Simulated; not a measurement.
Rigid (001) slab of Ru, space group P6_3/mmc (No. 194):

```yaml
crystal:
  lattice:
    - [2.68952, 0.00000, 0.00000]
    - [-1.34476, 2.32920, 0.00000]
    - [0.00000, 0.00000, 21.25192]
  atoms:
    - { symbol: Ru, position: [0.33333, 0.66667, 0.39996] }
    - { symbol: Ru, position: [0.66667, 0.33333, 0.49648] }
    - { symbol: Ru, position: [0.33333, 0.66667, 0.59300] }
```

Theory: DFT PBEsol, scalar-relativistic, plane waves, PAW. Cutoff 420 eV; k points 12×12×1 on the computed 4-atom cell (Γ-centred); Gaussian smearing, width 0.10 eV; no spin polarisation. A dipole correction removes the field between periodic images along c.

An adatom of F is held over the places (i/3, j/3) of the 1×1 surface cell, counted from the highest atom (Ru), and only its height relaxes; one adatom per 6.3 Å². This grid misses the bridge places.

Heights over the highest slab atom in Å:

```csv
i,j=0,j=1,j=2
0,1.84,1.70,1.70
1,1.70,1.70,1.58
2,1.70,1.56,1.70
```

Q: Among these places, where is the adatom most and least stable, and how far apart in energy?

A: Lowest at (i, j) = (0, 0); highest at (1, 2), 0.28 eV above. All energies in eV:

```
i j=0   j=1   j=2
0  0.00  0.25  0.25
1  0.25  0.25  0.28
2  0.25  0.08  0.25
```

Spin polarisation was left out, and a magnetic state may lie lower.

Wall time of the runs, where recorded: PBEsol cell relaxation (2 atoms), 26 s on 2 threads of Arm Neoverse N1; PBEsol relaxation (5 runs, 3 to 4 atoms), 42 s to 2.5 min each on one thread of AMD EPYC 7R43 (Zen 3). This isn't a like-for-like benchmark. The hosts were shared, so the times are rough. The program was a development build.
